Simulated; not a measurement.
TiH₂ in space group I4/mmm (No. 139; H on 4d, Ti on 2a), the unnamed program at the PBE level (PAW), all energies at zero smearing, with the estimated change up to a 700 eV cutoff added, with one set of potentials and settings (totals compare only within such a set). Cell of 3 atoms (2 H, 1 Ti): -2532.901 eV.

```
element              reference phase  E (eV/atom)
-------  ---------------------------  -----------
H          Cmce, 4 atoms in the cell     -15.8838
Ti       P6/mmm, 3 atoms in the cell   -2499.6739
```

Formation energy per atom, worked out: (-2532.901 − 2×(-15.8838) − 1×(-2499.6739))/3 = -0.486 eV/atom (-47 kJ per mol of atoms), at 0 K, without zero-point energy or fitted corrections.

The workflow started from an entry of the Crystallography Open Database (COD), which files this formula under 2 space groups. Its standing as an ambient phase is unchecked. Symmetry was held in the PBE relaxation; its stability against distortions is not shown here. The run is not spin-polarised. The references are the lowest solids computed at this level, not always the standard phases (solids in place of the gases).

Potentials: the later of the program's two PAW sets.
